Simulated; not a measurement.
GaP in space group I-4m2 (No. 119; Ga on 2c, P on 2a) at seven volumes, plane-wave PAW LDA, shape and atoms relaxed at each. One row is withheld.

| V (Å³/atom) | P (GPa) |
|---|---|
| 14.235 | 11.15 |
| 14.704 | 6.77 |
| 15.174 | 3.09 |
| 15.643 | 0.00 |
| 16.112 | -2.58 |
| 16.582 | -4.76 |
| 17.051 | ? |

### Question
Fit the shown pressures and predict the withheld one.

### Answer
P = (3/2)B₀(x^(7/2) − x^(5/2))[1 + (3/4)(B′ − 4)(x − 1)] with x = (V₀/V)^(2/3). Least squares on the six rows gives V₀ = 15.644 Å³/atom, B₀ = 94.0 GPa, B′ = 4.82. At V = 17.051, x = 0.9442 and P = -6.58 GPa. The run itself gave -6.56 GPa.

The workflow started from a Materials Project entry (that database holds measured and hypothetical structures alike); the Crystallography Open Database copy checked does not list it. It is not the phase usual at ambient conditions (space group No. 216). The LDA relaxation kept the symmetry of its start; of distortions, only those at the zone centre were tested. Scalar-relativistic: spin–orbit coupling is off unless named, which matters more the heavier the elements.

Potentials: the later of the program's two PAW sets.
